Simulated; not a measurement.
Input:

Input:
```yaml
crystal:
  lattice:
    - [3.1980958253, 0.0, 0.0]
    - [-1.5990479127, 2.7696322285, 0.0]
    - [0.0, 0.0, 5.0456652941]
  atoms:
    - { symbol: Hf, position: [0.3333333333, 0.6666666667, 0.75] }
    - { symbol: Hf, position: [0.6666666667, 0.3333333333, 0.25] }
kpoints:
  mp_grid: { grid: [15, 15, 8] }
  band_path:
    path:
      - [[0.0, 0.0, 0.0], [0.5, 0.0, 0.0], [0.3333333333, 0.3333333333, 0.0], [0.0, 0.0, 0.0], [0.0, 0.0, 0.5], [0.5, 0.0, 0.5], [0.3333333333, 0.3333333333, 0.5], [0.0, 0.0, 0.5]]  # Γ-M-K-Γ-A-L-H-A
      - [[0.5, 0.0, 0.5], [0.5, 0.0, 0.0]]  # L-M
      - [[0.3333333333, 0.3333333333, 0.5], [0.3333333333, 0.3333333333, 0.0]]  # H-K
    npoints: 12
hamiltonian:
  xc: r2scan
  pseudopotentials: { kind: paw }
scf:
  n_extra_bands: 8
  convergence: { dr2_threshold: 0.0000000001 }
  occupations: { method: gaussian, width: 0.1 }
checkpoint: { write: metal.run }
output:
  forces: true
  stress: true
  eigenvalues: true
  cutoff_correction: 700 eV
  dos:
    e_range: [-15.0, 12.0]
    de: 0.05
    nscf_kmesh: { grid: [22, 22, 12] }
    projected: { site_lists: { cell: [Hf] } }
```

Output (shortened):

```
Pseudopotential: Hf, paw, valence charge 26
Functional definition: r2SCAN
Crystal: 2 atoms, lattice volume = 44.692 Å³
Basis set: ecut = 500 eV, 1117 PW (Γ), exchange–correlation on 96×96×160 points (64 copies of the dense FFT grid, shifted against one another)
Bands: 34, of which v1, the nominal top of the filled ones, is band 26 counted from 1 (25 counted from 0)
Symmetry: 24 space group operations
Space group: P63/mmc (ITA 194), of the structure as read, at distance tolerance 3.5e-5 Å
k-points: 135 of 1800
SCF iter   1: F=—  HF=-31466.109858 eV  |F-HF|=—  |Δ(HF+E_count)|=         —  Δρ=8.98e-3  dr2=1.92e-2  dr2_τ=3.48e-2  ethr=1.77e-3  ⟨swp⟩=4.0  Hψ=14811  notcnv=0  defer=10
preconditioner: auto → Kerker (q_TF=auto, 2.798 Å⁻¹)
SCF iter   2: F=—  HF=-31466.125595 eV  |F-HF|=—  |Δ(HF+E_count)|=   1.57e-2  Δρ=4.23e-3  dr2=5.06e-3  dr2_τ=1.70e-3  ethr=3.69e-5  ⟨swp⟩=2.5  Hψ=10835  notcnv=0  defer=301
SCF iter   3: F=—  HF=-31466.125808 eV  |F-HF|=—  |Δ(HF+E_count)|=   2.13e-4  Δρ=3.41e-3  dr2=3.23e-3  dr2_τ=2.92e-4  ethr=9.73e-6  ⟨swp⟩=2.3  Hψ=7391  notcnv=0  defer=301
SCF iter   4: F=—  HF=-31466.127489 eV  |F-HF|=—  |Δ(HF+E_count)|=   1.68e-3  Δρ=3.85e-4  dr2=5.60e-5  dr2_τ=7.34e-6  ethr=6.21e-6  ⟨swp⟩=2.0  Hψ=7620  notcnv=0  defer=301
SCF iter   5: F=—  HF=-31466.127473 eV  |F-HF|=—  |Δ(HF+E_count)|=   1.65e-5  Δρ=1.30e-4  dr2=8.33e-6  dr2_τ=5.38e-7  ethr=1.08e-7  ⟨swp⟩=2.4  Hψ=7534  notcnv=0  defer=301
SCF iter   6: F=—  HF=-31466.127478 eV  |F-HF|=—  |Δ(HF+E_count)|=   5.85e-6  Δρ=2.65e-5  dr2=2.48e-7  dr2_τ=5.17e-8  ethr=1.60e-8  ⟨swp⟩=2.0  Hψ=7795  notcnv=0  defer=301
SCF iter   7: F=—  HF=-31466.127480 eV  |F-HF|=—  |Δ(HF+E_count)|=   1.40e-6  Δρ=7.09e-6  dr2=2.60e-8  dr2_τ=9.74e-10  ethr=4.76e-10  ⟨swp⟩=2.0  Hψ=7669  notcnv=0  defer=301
SCF iter   8: F=—  HF=-31466.127480 eV  |F-HF|=—  |Δ(HF+E_count)|=   1.48e-8  Δρ=2.71e-6  dr2=3.63e-9  dr2_τ=2.71e-10  ethr=5.01e-11  ⟨swp⟩=2.0  Hψ=7550  notcnv=0  defer=301
SCF iter  10: F=-31466.127480 eV  HF=-31466.127480 eV  |F-HF|=1.46e-11  |Δ(HF+E_count)|=  1.82e-11  Δρ=1.35e-7  dr2=8.66e-12  dr2_τ=1.56e-13  ethr=1.00e-12  ⟨swp⟩=8.3  Hψ=18400  notcnv=0
SCF 1 converged in 10 iterations: F = -31466.127480 eV  dr2 = 8.66e-12
NSCF: frozen V_eff on 111 k-points
NSCF: frozen V_eff on 364 k-points
SCF converged after 10 iterations
Free energy (F): -31466.127480 eV
Harris-Foulkes:  -31466.127480 eV  (|F-HF|=1.46e-11)
Internal energy: -31466.121359 eV  (E = F + TS)
E sigma→0 (E₀):  -31466.124419 eV
Entropy (-TS):   -0.006121 eV (-3.060 meV/atom)
Estimated correction to a cutoff of 700 eV: -0.001831 eV
Fermi energy:    19.879683 eV
--- Per-component energies (eV) ---
  E_band       = 41.878080
  E_kinetic    = 848.820365
  E_local      = -10141.910623  (includes V_loc(G=0)·N_el)
  E_nonlocal   = -2497.477134
  E_hartree    = 4774.520416
  E_xc         = -566.729967
  E_vxc        = -586.563370  (∫ρ·V_xc dr)
  E_paw        = -13904.442254  (= ΣΔE_a)
  E_vpaw       = 2841.046557  (= ΣTr[D̂ρ^β])
  E_aug_tail   = -0.000002  (compensation charges beyond the density's cutoff)
  E_vtau       = 28.921542  (kinetic-family band-sum trace: ∫τ·v_τ [+ j·A + Jᵃ·Aᵃ] dr)
  E_ewald      = -9979.545204
  E_core_change = 0.643044  (= ΣΔE_core)
  E_smearing   = -0.006121  (= −TS)
  E_closure    =  0.000000  (closes the sum)
  Σ components = -31466.127480   (vs F -31466.127480, Δ=0.00e0)
  [band-id]    e_kinetic+e_local+e_nonlocal+2·e_hartree+e_vxc+e_vpaw+e_augmentation_tail+e_vtau = 41.878167   (vs E_band 41.878080, Δ=8.71e-5)
--- Forces (eV/Å), atoms counted from 1 ---
  atom   1  Hf     0.00000000     0.00000000     0.00000000
  atom   2  Hf     0.00000000     0.00000000     0.00000000
  max |Σ_I F_I| component: 1.85e-17 eV/Å
--- Stress (GPa, compression-positive) ---
       -0.005187       0.000000       0.000000
        0.000000      -0.005187       0.000000
        0.000000       0.000000      -0.001458
  P = ⅓ Tr σ = -0.0039 GPa (-0.039 kbar)
--- Band table (eV; the first three rows and the last of 135) ---
  k-point 0: bands = ["-43.8333", "-43.7550", "-12.3436", "-11.5660", "-11.5660", "-11.4333", "-11.4333", "-11.4321", "7.7338", "7.7708", "7.7744", "7.7744", "7.7755", "7.7755", "7.7782", "7.7881", "7.7881", "7.7929", "7.8145", "7.8145", "7.8578", "7.8615", …
  k-point 1: bands = ["-43.8303", "-43.7580", "-12.3111", "-11.5610", "-11.5610", "-11.4693", "-11.4384", "-11.4384", "7.7343", "7.7649", "7.7649", "7.7727", "7.7741", "7.7830", "7.7830", "7.7871", "7.7871", "7.7943", "7.8177", "7.8177", "7.8579", "7.8614", …
  k-point 2: bands = ["-43.8219", "-43.7665", "-12.2179", "-11.5741", "-11.5467", "-11.5467", "-11.4529", "-11.4529", "7.7362", "7.7583", "7.7583", "7.7653", "7.7733", "7.7733", "7.7776", "7.7954", "7.7998", "7.7998", "7.8222", "7.8222", "7.8583", "7.8610", …
  k-point 134: bands = ["-43.7506", "-43.7506", "-12.1314", "-12.1314", "-11.9037", "-11.9037", "-11.5720", "-11.5720", "7.7709", "7.7709", "7.7728", "7.7728", "7.7852", "7.7852", "7.7910", "7.7910", "7.7927", "7.7927", "7.7963", "7.7963", "7.8377", "7.8377", …
```

Cost: around 50 core-seconds (rough) on shared cores.

Space group P6_3/mmc (hcp (Mg type)). The r²SCAN relaxation kept the symmetry of its start. The run is not spin-polarised. Scalar-relativistic: spin–orbit coupling is off unless named, which matters more the heavier the elements.

Potentials: the later of the program's two PAW sets.

The program is a plane-wave DFT code.
